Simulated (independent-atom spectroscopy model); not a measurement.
**Pr₃S₃N: microprobe k-ratios**

Material: Pr₃S₃N, density 5.337 g/cm³ (from a DFT-relaxed cell). k-ratios are calculated against notional pure-element standards by Monte Carlo with 8000 tracks; absorption is included, secondary fluorescence is not, and H to Be give no line. Absorption of lines under 1 keV comes from tables that are poor there, so their k-ratios are uncertain by tens of per cent; lines near an edge of the matrix are ill-defined too.

Beam 20 keV at normal incidence, take-off angle 52.5°.

```
 line  mass share (%)  k-ratio  k / mass fraction  escaping fraction  mean depth (nm)
Pr Lα            79.3    0.738               0.93               0.92              450
 S Kα            18.1    0.144               0.80               0.61              520
 N Kα             2.6   0.0102               0.39               0.14              570
```

Run: 1.2 s of CPU time on 1 thread of Intel(R) Xeon(R) Processor @ 2.60GHz (shared host), peak memory 0.87 GiB. The time includes the standards where they had not yet been cached.
